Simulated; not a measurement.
Ta2F2N:
```xyz
5
Lattice="2.8384 0.0000 0.0000 -1.4192 2.4581 0.0000 0.0000 0.0000 38.0000" Properties=species:S:1:pos:R:3 pbc="T T F"
F      0.0000     1.6387    16.0101
Ta     1.4192     0.8194    17.5260
N      0.0000     0.0000    19.0000
Ta     0.0000     1.6387    20.4740
F      1.4192     0.8194    21.9899
```
The layer is periodic in x and y and isolated along z.

In-plane strain on the r²SCAN+D4-relaxed layer, atoms relaxed; the unnamed program at the r²SCAN+D4 level (PAW). Strained cells keep their symmetry and size, so buckling under compression is not allowed; words on stability below refer to the unstrained layer.

| strain x / y (%) | ΔE (meV/atom) | tension xx (N/m) | tension yy (N/m) | thickness (Å) | work function (eV) |
|---|---|---|---|---|---|
| -4 / -4 | 66.4 | -21.12 | -21.12 | 6.10 | 5.30 |
| -2 / -2 | 15.7 | -9.36 | -9.36 | 6.05 | 5.15 |
| -1 / 0 | 1.1 | -2.51 | -1.94 | 6.00 | 5.00 |
| 0 / 0 | 0.0 | 0.01 | 0.01 | 5.98 | 4.94 |
| 1 / 0 | 1.0 | 2.12 | 1.73 | 5.96 | 4.87 |
| 2 / 2 | 11.8 | 5.85 | 5.85 | 5.87 | 4.68 |
| 4 / 4 | 42.4 | 11.13 | 11.13 | 5.78 | 4.50 |

Space group P-3m1 (M2XT2 MXene (fcc sites)-type). The layer was typed in or built on a layer type; whether it exists free-standing was not checked. The cell was relaxed with r²SCAN+D4 under the symmetry of its start; its stability against distortions is not shown here. The workflow began spin-polarised and lost its moments. Scalar-relativistic: spin–orbit coupling is off unless named, which matters more the heavier the elements.

Potentials: the later of the program's two PAW sets.
